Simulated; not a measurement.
LiC in space group Immm (No. 71; Li on 4j, C on 4g) under volume change, the unnamed program at the PBEsol level (PAW), shape and atoms relaxed at each volume.

```json
[
 {"V (Å³/atom)": "10.360", "E − E(relaxed) (meV/atom)": "14.0", "P (GPa)": "4.74", "gap on the k-mesh (eV)": "2.98"},
 {"V (Å³/atom)": "10.701", "E − E(relaxed) (meV/atom)": "5.9", "P (GPa)": "2.92", "gap on the k-mesh (eV)": "3.05"},
 {"V (Å³/atom)": "11.043", "E − E(relaxed) (meV/atom)": "1.4", "P (GPa)": "1.36", "gap on the k-mesh (eV)": "3.12"},
 {"V (Å³/atom)": "11.384", "E − E(relaxed) (meV/atom)": "0.0", "P (GPa)": "0.00", "gap on the k-mesh (eV)": "3.18"},
 {"V (Å³/atom)": "11.726", "E − E(relaxed) (meV/atom)": "?", "P (GPa)": "?", "gap on the k-mesh (eV)": "?"},
 {"V (Å³/atom)": "12.068", "E − E(relaxed) (meV/atom)": "?", "P (GPa)": "?", "gap on the k-mesh (eV)": "?"},
 {"V (Å³/atom)": "12.409", "E − E(relaxed) (meV/atom)": "10.5", "P (GPa)": "-3.06", "gap on the k-mesh (eV)": "3.34"}
]
```

Q: Some entries are withheld; supply them.

A: 
- 11.726, E − E(relaxed) (meV/atom): 1.3
- 11.726, P (GPa): -1.17
- 11.726, gap on the k-mesh (eV): 3.23
- 12.068, E − E(relaxed) (meV/atom): 4.9
- 12.068, P (GPa): -2.18
- 12.068, gap on the k-mesh (eV): 3.29

Q: What does a third-order Birch–Murnaghan fit give for V₀, B₀ and B′?

A: V₀ = 11.38 Å³/atom, B₀ = 41.9 GPa, B′ = 3.9.

Q: How does the gap respond to pressure near equilibrium?

A: dE_g/d ln V ≈ 2.0 eV, so dE_g/dP = −(dE_g/d ln V)/B₀ ≈ -48 meV/GPa (for the gap sampled on this mesh).

The workflow started from a Materials Project entry (that database holds measured and hypothetical structures alike); the Crystallography Open Database files this formula in space group No. 71, but the cells were not matched. Its standing as an ambient phase is unchecked. The cell was relaxed with PBEsol under the symmetry of its start; whether a distortion lowers the energy is not shown.

Potentials: the later of the program's two PAW sets.
